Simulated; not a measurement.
GaN (rock salt, Fm-3m) under volume change, HSE06 in a plane-wave PAW code, scaled uniformly.

| V (Å³/atom) | E − E(relaxed) (meV/atom) | P (GPa) |
|---|---|---|
| 8.482 | [?] | [?] |
| 8.762 | 29.3 | 17.74 |
| 9.042 | 6.9 | 8.13 |
| 9.321 | 0.0 | -0.03 |
| 9.601 | 6.2 | -6.96 |
| 9.881 | [?] | [?] |
| 10.160 | 50.6 | -17.84 |

Question: What belongs in the gaps?

Answer: 
- 8.482, E − E(relaxed) (meV/atom): 69.8
- 8.482, P (GPa): 29.04
- 9.881, E − E(relaxed) (meV/atom): 23.6
- 9.881, P (GPa): -12.85

Question: What does a third-order Birch–Murnaghan fit give for V₀, B₀ and B′?

Answer: V₀ = 9.32 Å³/atom, B₀ = 250 GPa, B′ = 4.4.

This is a known high-pressure phase of the composition, relaxed here at zero pressure and then scaled in volume, all without temperature. The HSE06 relaxation kept the symmetry of its start; its stability against distortions is not shown here. Spin–orbit coupling is left out wherever it is not named.

Potentials: the later of the program's two PAW sets.
